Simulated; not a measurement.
GaNi₃N:
```
CELL_PARAMETERS angstrom
      3.78410     0.00000     0.00000
      0.00000     3.78410     0.00000
      0.00000     0.00000     3.78410
ATOMIC_POSITIONS crystal
  Ga 0.00000 0.00000 0.00000
  N  0.50000 0.50000 0.50000
  Ni 0.00000 0.50000 0.50000
  Ni 0.50000 0.50000 0.00000
  Ni 0.50000 0.00000 0.50000
```

Relaxed with PBE. Special points in fractions of this cell's reciprocal vectors: Γ (0.000, 0.000, 0.000); X (0.000, 0.500, 0.000); M (0.500, 0.500, 0.000); R (0.500, 0.500, 0.500).

### Question
List the band energies nearest the Fermi level at these points for PBE in a plane-wave PAW code.

### Answer
In eV from the Fermi level; about four levels below and three above (degenerate sets whole), none deeper than 8.9 eV; points with the same levels are listed once.

```
k                          below                above
-  -----------------------------  -------------------
Γ        -0.87 -0.87 -0.87 -0.67  0.76 1.97 1.97 1.97
X        -1.23 -0.87 -0.74 -0.74  1.05 1.19 3.55 3.55
M        -1.03 -0.45 -0.45 -0.07       3.13 3.27 3.27
R  -1.31 -1.31 -0.85 -0.85 -0.85  0.67 0.71 0.71 0.71
```

Space group Pm-3m (anti-perovskite). A made-up cell: these elements were put on the sites of a structure type; neither database checked (COD, Materials Project) lists it. Its standing as an ambient phase is unchecked. The PBE relaxation kept the symmetry of its start; its stability against distortions is not shown here. The workflow began spin-polarised and lost its moments. Scalar-relativistic: spin–orbit coupling is off unless named, which matters more the heavier the elements.

Potentials: the earlier of the program's two PAW sets.
